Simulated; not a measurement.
**Bands of ThGe**

```yaml
crystal:
  lattice:
    - [0.00000, 3.02300, 3.02300]
    - [3.02300, 0.00000, 3.02300]
    - [3.02300, 3.02300, 0.00000]
  atoms:
    - { symbol: Th, position: [0.50000, 0.50000, 0.50000] }
    - { symbol: Ge, position: [0.00000, 0.00000, 0.00000] }
```

Atoms are numbered in the order listed.

The cell is COD entry 1537914, as deposited and not checked against the literature; nothing was relaxed.

No spin–orbit coupling, which matters for the heavy atoms here.

Computed with an electronic-structure code, DFT, r2SCAN, all-electron LAPW, scalar-relativistic.

The runs use a Γ-centred 10×10×10 k mesh, Fermi–Dirac smearing of 0.08 eV, basis error target 1 meV/atom, no spin polarisation.

Points in fractions of the reciprocal vectors of this cell: Γ (0, 0, 0), X (0.5, 0, 0.5), U (0.625, 0.25, 0.625), K (0.375, 0.375, 0.75), L (0.5, 0.5, 0.5), W (0.5, 0.25, 0.75). The path joins them by straight lines in the order Γ–X–U–K–Γ–L–W–X; legs that retrace an earlier one aren't tabulated. Energies are in eV from the Fermi level.

Q: Metal or insulator at this level of theory?

A: No gap opens: metallic or semimetallic.

Q: Tabulate bands 24 to 29, counted from the lowest band of the run, along the path.

A: 
```
k (1/Å)  point  band 24  band 25  band 26  band 27  band 28  band 29
   0.00      Γ     0.13     0.13     0.13     1.16     1.16     1.16
   0.21           -0.87    -0.05    -0.05     0.72     1.53     1.53
   0.42           -2.10    -0.19    -0.19     0.07     2.11     2.11
   0.62           -2.29    -0.48    -0.14    -0.14     2.43     2.51
   0.83           -1.38    -0.82     0.02     0.02     2.48     2.63
   1.04      X    -0.94    -0.65     0.10     0.10     2.51     2.63
   1.11           -0.97    -0.67     0.04     0.09     2.50     2.62
   1.19           -1.07    -0.71    -0.12     0.10     2.48     2.60
   1.26           -1.30    -0.77    -0.35     0.19     2.45     2.56
   1.33           -1.62    -0.84    -0.61     0.40     2.41     2.51
   1.41      U    -1.99    -0.92    -0.87     0.69     2.35     2.44
   1.53           -2.18    -1.05    -0.99     1.01     2.17     2.50
   1.66           -2.34    -1.13    -1.08     1.45     1.86     2.56
   1.79           -2.34    -1.13    -1.08     1.45     1.86     2.56
   1.92           -2.18    -1.05    -0.99     1.01     2.17     2.50
   2.04      K    -1.99    -0.92    -0.87     0.69     2.35     2.44
   2.26           -2.94    -1.49    -1.10     1.74     2.11     2.12
   2.48           -2.99    -1.63    -1.05     1.68     1.81     2.30
   2.70           -2.05    -1.24    -0.70     1.27     1.49     2.11
   2.92           -0.71    -0.44    -0.16     1.07     1.25     1.52
   3.15      Γ     0.13     0.13     0.13     1.16     1.16     1.16
   3.33           -0.43    -0.21    -0.21     1.09     1.29     1.29
   3.51           -1.50    -0.83    -0.83     1.07     1.60     1.60
   3.69           -2.61    -1.38    -1.38     1.24     1.96     1.96
   3.87           -3.52    -1.74    -1.74     1.59     2.20     2.20
   4.05      L    -3.92    -1.86    -1.86     1.80     2.28     2.28
   4.19           -3.76    -1.79    -1.74     1.78     2.20     2.29
   4.34           -3.33    -1.57    -1.47     1.71     1.99     2.34
   4.49           -2.77    -1.28    -1.22     1.67     1.75     2.47
   4.63           -2.25    -1.09    -1.08     1.65     1.67     2.60
   4.78      W    -2.02    -1.05    -1.05     1.68     1.68     2.66
   4.88           -1.84    -1.10    -0.97     1.29     2.01     2.64
   4.99           -1.37    -1.11    -0.86     0.88     2.26     2.61
   5.09           -1.06    -0.75    -0.74     0.50     2.42     2.61
   5.20           -0.98    -0.68    -0.15     0.22     2.49     2.62
   5.30      X    -0.94    -0.65     0.10     0.10     2.51     2.63
```

Cost: the run behind this (2 atoms in its input) needed 28 s (wall time) on one thread (processor not recorded). The program was a development build.
